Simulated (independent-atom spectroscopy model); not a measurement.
## X-ray reflectivity of Al₂O₃ / CuO / SiC

Calculated: specular X-ray reflectivity by Parratt recursion with Névot-Croce roughness and Henke factors; no beam divergence or background; θ is the grazing angle of incidence, not 2θ. Photon energy 8047.8 eV; layers from the top.

```
layer  density (g/cm³)  thickness (nm)  roughness of its top (nm)
Al₂O₃             3.76            1.83                       0.61
  CuO             5.69             9.3                       0.51
  SiC             3.21       substrate                       0.88
```

(θ (°), log₁₀ R): (0.100, 0.00), (0.150, -0.01), (0.200, -0.01), (0.250, -0.02), (0.300, -0.22), (0.350, -0.50), (0.400, -0.93), (0.450, -1.52), (0.500, -2.25), (0.550, -2.53), (0.600, -2.38), (0.650, -2.37), (0.700, -2.51), (0.750, -2.79), (0.800, -3.21), (0.850, -3.79), (0.900, -4.06), (0.950, -3.84), (1.000, -3.75), (1.050, -3.81), (1.100, -4.03), (1.150, -4.41), (1.200, -4.99), (1.250, -5.27), (1.300, -4.93), (1.350, -4.76), (1.400, -4.76), (1.450, -4.89), (1.500, -5.12), (1.550, -5.36), (1.600, -5.43), (1.650, -5.34), (1.700, -5.26), (1.750, -5.25), (1.800, -5.31), (1.850, -5.42), (1.900, -5.55), (1.950, -5.66), (2.000, -5.73), (2.050, -5.76)

The reflectivity stays below one half from 0.35° on. Away from its ends the grid shows 4 minima deeper than 0.02 in log₁₀ R, and log₁₀ R is -5.8 at 2.05°.
